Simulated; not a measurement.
## Notes on SrAg5

```xyz
6
Lattice="5.8013 0.0000 0.0000 -2.9006 5.0241 0.0000 0.0000 0.0000 4.4747" Properties=species:S:1:pos:R:3 pbc="T T T"
Ag   -0.0003    3.3495    0.0000
Ag    2.9003    1.6745    0.0000
Sr    0.0000    0.0000    0.0000
Ag    2.9006    0.0000    2.2374
Ag    1.4503    2.5120    2.2374
Ag   -1.4503    2.5120    2.2374
```

Single point with r2SCAN, no spin polarisation. Cutoff 500 eV, PAW datasets, 7×7×8 Γ-centred k mesh, fermi-dirac filling (width 0.1 eV).

(1) What happens at the Fermi level?

(2) Which element gives electrons and which takes them?

(3) Is it stable against the elements?

(4) Is the cell too large or too small?

Origin: a known structure type with other elements, at an estimated volume, so it need not be a known compound.

## Answers

(1) It is a metal, with about 2.3 states/eV a cell as the mean within 0.25 eV of the Fermi level.

(2) Bader charges in e: Sr +1.44, Ag -0.29. In the mean Sr gives up most and Ag takes most.

(3) -0.17 eV an atom against the elements' usual phases (free molecules for gases, crystals otherwise, with no correction for O₂ or N₂), so it is bound against them; other compounds may still compete. Relaxing would lower it.

(4) The pressure is 0.1 GPa (compression positive), so with the atoms held at these fractions the cell is close to zero pressure. The principal stresses -0.7, -0.7, 1.8 GPa differ, so its shape would change too.

The run behind this (6 atoms in its input) took 47 s (wall time) on one thread (processor not recorded). The program was a development build.
